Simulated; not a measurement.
## Computed properties of CdIn2O4

CdIn2O4:
```xyz
14
Lattice="0.0000 4.5955 4.5955 4.5955 0.0000 4.5955 4.5955 4.5955 0.0000" Properties=species:S:1:pos:R:3 pbc="T T T"
In     1.1489     1.1489     1.1489
In     1.1489     3.4466     3.4466
In     3.4466     3.4466     1.1489
In     3.4466     1.1489     3.4466
O      3.3295     3.3295     3.3295
O      8.1591     5.6273     5.6273
O      5.8614     5.8614     3.3295
O      5.6273     8.1591     5.6273
O      3.3295     5.8614     5.8614
O      8.1591     8.1591     8.1591
O      5.8614     3.3295     5.8614
O      5.6273     5.6273     8.1591
Cd     4.5955     4.5955     4.5955
Cd     6.8932     6.8932     6.8932
```

Space group Fd-3m (No. 227), spinel; conventional cell a = b = c = 9.1909 Å, α = β = γ = 90.00°.

Method: PBEsol (plane waves, PAW). The cell and atoms are relaxed at this level. Other levels are named where they apply.

**Cell and energy**

```yaml
volume_per_atom: 13.86 Å³
density: 6.95 g/cm³
Formation energy from the elements (no fitted shifts): -1.47 eV/atom
```

**Electronic structure**

```yaml
band_gap: 0.97 eV (indirect)
valence_band_maximum: at L
conduction_band_minimum: at Γ
smallest_direct_gap_on_the_standard_path: 1.03 eV
electron_effective_mass: 0.16 mₑ (isotropic)
Electron effective mass with spin–orbit coupling: 0.16 mₑ (isotropic)
Hole effective mass with spin–orbit coupling: 1.2, 1.2, 7.1 mₑ (principal values)
HSE06 gap on the PBEsol cell: 2.54 eV
Gap with spin–orbit coupling: 0.97 eV
```

**Mechanics**

```yaml
Bulk modulus (Birch–Murnaghan fit): 141 GPa
Pressure derivative B′: 4.8
```

The cell was relaxed with PBEsol under the symmetry of its start. The references are the lowest solids computed at this level, not always the standard phases (solids in place of the gases). Scalar-relativistic: spin–orbit coupling is off unless named, which matters more the heavier the elements.

Potentials: the later of the program's two PAW sets.
